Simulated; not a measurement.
Task: Volume from PBE minus that from r²SCAN+D4 (% of the latter), each on its own relaxed cell (plane waves, PAW; no spin–orbit coupling, no Hubbard U), over 49 phases of the class «layered and molecular crystals»: what sign and size do you expect?

Result: Mean 16.1 %, median 14.8 %, mean absolute 16.1 %; eight in ten lie between 6.5 and 27.5 %, and 100 % are above zero.

Some cases that may be named, with their rank among the 49 from the lowest: TiTe2, CdI2 type 2.3 % (rank 1); Te2Mo, P6_3/mmc (Mo on 2c, Te on 4f) 8.2 % (rank 7); PbO, P4/nmm (Pb on 2c, O on 2a) 13.3 % (rank 18); SnSe2, CdI2 type 14.1 % (rank 20); PtS2, CdI2 type 26.5 % (rank 43); BN, P6_3/mmc (B on 2c, N on 2d) 28.8 % (rank 45).

The phases are those computed here (of each formula those with measured values and the lowest at some level), not a balanced benchmark, and neither functional is the truth. Pairs that end in unlike spin orders or unlike minima (c/a over 6 % apart, 30 % for weakly bound crystals), magnets with 4f shells, solids of gases and phases set aside for tests are left out.

Any phases with moments are in the orders computed and without U. Weakly bound layers, chains or molecules can relax far from the usual cell where the functional lacks dispersion, as PBE does.

Relaxed far from the usual cell of the phase: SnSe2, CdI2 type with PBE; PbO, P4/nmm (Pb on 2c, O on 2a) with PBE; PtS2, CdI2 type with PBE; BN, P6_3/mmc (B on 2c, N on 2d) with PBE. Weakly bound layers, chains or molecules computed without a dispersion correction, so cells and soft constants are ill determined: TiTe2, CdI2 type with PBE; Te2Mo, P6_3/mmc (Mo on 2c, Te on 4f) with PBE; SnSe2, CdI2 type with PBE; PbO, P4/nmm (Pb on 2c, O on 2a) with PBE; PtS2, CdI2 type with PBE; BN, P6_3/mmc (B on 2c, N on 2d) with PBE. All cells were relaxed under the symmetry of their starts (and spin orders); stability against distortions was not tested throughout. Named crystals with no word on spin ran without spin polarisation. Spin–orbit coupling is left out wherever it is not named.

Potentials: the later of the program's two PAW sets.

The program is a plane-wave DFT code.
